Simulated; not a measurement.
**Question.** Monolayer Ta2CF2 (M2XT2 MXene (fcc sites)-type, P-3m1 in the vacuum cell, 5 atoms) is relaxed with plane-wave PAW r²SCAN+D4. What in-plane lattice and thickness result?

**Answer.** a = 3.193 Å; 4.90 Å between the outermost nuclei.

Electronic character: metallic. Work function: 3.68 eV. Gap with spin–orbit coupling: none. Bader charges: F -0.80, Ta +1.83, C -2.07 e.

The layer was typed in or built on a layer type; whether it exists free-standing was not checked. The r²SCAN+D4 relaxation kept the symmetry of its start; whether a distortion lowers the energy is not shown. No spin polarisation was allowed. Scalar-relativistic: spin–orbit coupling is off unless named, which matters more the heavier the elements.

Potentials: the later of the program's two PAW sets.
